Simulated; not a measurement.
Sn (β-Sn type), relaxed and computed with several functionals (plane waves, PAW).

```csv
functional,a (Å),c (Å),V (Å³/atom)
PBEsol,5.856,3.135,26.88
r²SCAN,5.858,3.215,27.58
PBE+D3(BJ),5.879,3.149,27.21
PBE,5.925,3.237,28.41
LDA,5.806,3.106,26.17
```

All cells were relaxed under the symmetry of their starts (and spin orders); stability against distortions was not tested throughout. Scalar-relativistic: spin–orbit coupling is off unless named, which matters more the heavier the elements.

Potentials: the later of the program's two PAW sets.

The program is a plane-wave DFT code.
